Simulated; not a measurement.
**TaW2: rattling a relaxed structure**

The cell was found from a structure generator's guess, not taken from experiment.

Theory: DFT PBE, scalar-relativistic, plane waves, PAW. Cutoff 420 eV; k points 18×18×18 on the computed 3-atom cell (Γ-centred); Gaussian smearing, width 0.10 eV; no spin polarisation.

The cell below (3 atoms, space group Fmmm (No. 69)) is relaxed within its symmetry.

```
CELL_PARAMETERS angstrom
0.00000 2.28909 6.81020
1.60752 0.00000 6.81020
1.60752 2.28909 0.00000
ATOMIC_POSITIONS crystal
Ta 0.00000 0.00000 0.00000
W 0.66910 0.66910 0.33090
W 0.33090 0.33090 0.66910
```

For the test a repeat of it with 6 atoms (edges 2.80, 5.34, 7.00 Å) was strained at random (σ = 1.5 % a component), the atoms were moved at random (σ = 0.15 Å), and all was relaxed again on a coarse 8×4×4 mesh (in the run’s order of axes) with 0.20 eV smearing, with no symmetry imposed.

Spin–orbit coupling, which can matter for Ta and W, is left out.

Question: What happens?

Answer: It returns, within 1 meV/atom of the unmoved cell on that mesh and with the same symmetry when read at 0.1 Å (C2/m at 0.01 Å, so small strains and shifts remain). No instability shows in this cell; modes of other wave vectors, which need another repeat, aren't tested. Another cell of TaW2 relaxed alike, in I4/mmm, lies 45 meV/atom lower, so this cell isn't the stable form at this level.

Wall-clock times, where recorded: PBE single point (6 atoms), 15 s; PBE cell relaxation (3 runs, 3 to 6 atoms), 2 to 4.5 min each. They ran on one thread of Arm Neoverse V2. Launch command: `dft run input.yaml --threads 1 --pin off --max-ram 3072MiB --backend cpu --events-out ev --progress --plain --runs-dir out`. This isn't a like-for-like benchmark. The hosts were shared, and the program was a development build.
